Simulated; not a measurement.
Starting cell, PbS (rock salt):

```
PbS
1.0
    0.00000     6.00918     6.00918
    3.00459     3.00459     6.00918
    3.00459     3.00459     0.00000
Pb S
2 2
Cartesian
  0.00000   0.00000   0.00000
  3.00459   6.00918   9.01377
  3.00459   9.01377   9.01377
  3.00459   6.00918   6.00918
```

A phonon eigenvector at X = (0.5, 0.5, 0.0) is frozen into this cell: atom i moves by Q times the vector below, so Q is the largest atomic displacement, in Å. The cell is held. It is one choice among 2 degenerate patterns. (q is in reciprocal vectors of the primitive cell; the cell shown is doubled to hold the pattern.)

```json
[
 {"atom": "Pb1", "x": "0.000", "y": "1.000", "z": "0.000"},
 {"atom": "Pb2", "x": "0.000", "y": "-1.000", "z": "0.000"},
 {"atom": "S3", "x": "0.000", "y": "0.088", "z": "0.000"},
 {"atom": "S4", "x": "0.000", "y": "-0.088", "z": "0.000"}
]
```

Calculation: PBE (plane waves to 420 eV, PAW, scalar-relativistic). k mesh 10×10×10 (Γ-centred), Fermi-Dirac smearing 0.05 eV. PbS was relaxed with its symmetry unable to fall. Spin-orbit coupling is left out, though Pb is heavy. The relaxation of PbS began in P3_121 and ended in this group.

```
Q (Å)   −dE/dQ from forces (eV/Å)
------  -------------------------
-0.100                      0.232
-0.083                      0.185
-0.067                      0.142
-0.050                      0.103
-0.033                      0.067
-0.017                      0.033
0.000                       0.000
0.017                      -0.033
0.033                      -0.067
0.050                      -0.103
0.067                      -0.142
0.083                      -0.185
0.100                      -0.232
```

Task: What harmonic wavenumber does the curvature at Q = 0 give?

Result: 36 cm⁻¹. E″ = 1.99 eV/Å², M = Σ mᵢ|uᵢ|² = 414.9 u, ν̃ = 521.5·√(|E″|/M).

(For displaced atoms, the force is minus the slope of the energy, and its curvature is a force constant, which sets phonon frequencies.)
